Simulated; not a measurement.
TaRe$_{3}$:
```
CELL_PARAMETERS angstrom
     -1.97084     1.97084     3.95248
      1.97084    -1.97084     3.95248
      1.97084     1.97084    -3.95248
ATOMIC_POSITIONS crystal
  Re 0.50000 0.50000 0.00000
  Re 0.75000 0.25000 0.50000
  Re 0.25000 0.75000 0.50000
  Ta 0.00000 0.00000 0.00000
```

Relaxed with PBEsol. Special points in fractions of this cell's reciprocal vectors: Γ (0.000, 0.000, 0.000); X (0.000, 0.000, 0.500); P (0.250, 0.250, 0.250); N (0.000, 0.500, 0.000); M (0.500, 0.500, -0.500); S (0.312, 0.688, -0.312); S0 (-0.312, 0.312, 0.312); R (-0.124, 0.124, 0.500); G (0.500, 0.500, -0.124).

**Question.** List the band energies nearest the Fermi level at these points for DFT-PBEsol with PAW potentials.

**Answer.** In eV from the Fermi level; about four levels below and three above (degenerate sets whole), none deeper than 8.9 eV; points with the same levels are listed once.

```
k                          below                above
-  -----------------------------  -------------------
Γ  -2.56 -2.56 -1.24 -1.01 -1.01       0.27 0.82 1.91
X        -1.54 -1.33 -1.06 -0.17       0.51 0.75 0.91
P        -0.82 -0.55 -0.55 -0.25       2.69 3.76 3.76
N        -2.68 -2.40 -1.93 -1.28       0.49 0.56 0.59
M        -3.90 -3.30 -1.04 -0.37  0.57 0.57 1.45 1.45
S        -2.11 -1.89 -1.22 -0.57       0.05 0.49 0.91
R        -1.20 -1.15 -0.62 -0.16       0.86 1.45 1.84
```

Space group I4/mmm. A made-up cell: these elements were put on the sites of a structure type; neither database checked (COD, Materials Project) lists it. Whether it is the stable phase at ambient conditions was not checked. Symmetry was held in the PBEsol relaxation; its stability against distortions is not shown here. The run is not spin-polarised. Scalar-relativistic: spin–orbit coupling is off unless named, which matters more the heavier the elements.

Potentials: the earlier of the program's two PAW sets. The files were generated under PBE; for other functionals the program regenerates the frozen cores, and for LDA and PBEsol the local potential too.
